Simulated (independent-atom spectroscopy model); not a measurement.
**X-ray reflectivity of WSe₂ / NiO / Si**

Calculated: specular X-ray reflectivity by Parratt recursion with Névot-Croce roughness and Henke factors; no beam divergence or background; θ is the grazing angle of incidence, not 2θ. Photon energy 10000 eV; layers from the top.

```
layer  density (g/cm³)  thickness (nm)  roughness of its top (nm)
 WSe₂             8.22              13                       0.29
  NiO             6.59            2.85                       0.56
   Si             2.33       substrate                        0.7
```

(θ (°), log₁₀ R): (0.100, -0.01), (0.150, -0.02), (0.200, -0.04), (0.250, -0.08), (0.300, -0.27), (0.350, -1.29), (0.400, -1.44), (0.450, -1.37), (0.500, -1.99), (0.550, -2.73), (0.600, -2.16), (0.650, -2.22), (0.700, -2.77), (0.750, -3.25), (0.800, -2.82), (0.850, -2.82), (0.900, -3.20), (0.950, -3.65), (1.000, -3.37), (1.050, -3.30), (1.100, -3.55), (1.150, -3.95), (1.200, -3.85), (1.250, -3.72), (1.300, -3.86), (1.350, -4.18), (1.400, -4.26), (1.450, -4.12), (1.500, -4.16), (1.550, -4.38), (1.600, -4.57), (1.650, -4.51), (1.700, -4.49), (1.750, -4.61), (1.800, -4.78), (1.850, -4.84), (1.900, -4.83), (1.950, -4.88), (2.000, -5.00), (2.050, -5.09)

The reflectivity stays below one half from 0.35° on. Away from its ends the grid shows 7 minima deeper than 0.02 in log₁₀ R, and log₁₀ R is -5.1 at 2.05°.
